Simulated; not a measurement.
MgO (CsCl type, Pm-3m) at seven volumes, the unnamed program at the PBEsol level (PAW), scaled uniformly. One row is withheld.

| V (Å³/atom) | P (GPa) | gap on the k-mesh (eV) |
|---|---|---|
| 8.309 | 16.85 | 3.38 |
| 8.583 | 10.35 | 3.05 |
| 8.857 | 4.78 | 2.75 |
| 9.131 | 0.00 | 2.47 |
| 9.405 | ? | ? |
| 9.679 | -7.61 | 1.97 |
| 9.953 | -10.64 | 1.75 |

Question: Fit the shown pressures and predict the withheld one.

Answer: P = (3/2)B₀(x^(7/2) − x^(5/2))[1 + (3/4)(B′ − 4)(x − 1)] with x = (V₀/V)^(2/3). Least squares on the six rows gives V₀ = 9.131 Å³/atom, B₀ = 147 GPa, B′ = 4.09. At V = 9.405, x = 0.9805 and P = -4.09 GPa. The run itself gave -4.09 GPa.

Question: Do the same for the gap.

Answer: A parabola in y = ln(V/V₀) gives E_g = 2.47 + (-9.0)y + (7)y² eV; at y = 0.0296 that is 2.21 eV. The run gave 2.21 eV.

This is a known high-pressure phase of the composition, computed here without temperature and far below the pressures at which it is stable. The cell at 9.131 Å³/atom was relaxed to zero pressure with PBEsol under the symmetry of its start. At this level the phase is dynamically unstable (imaginary phonons).

Potentials: the later of the program's two PAW sets.
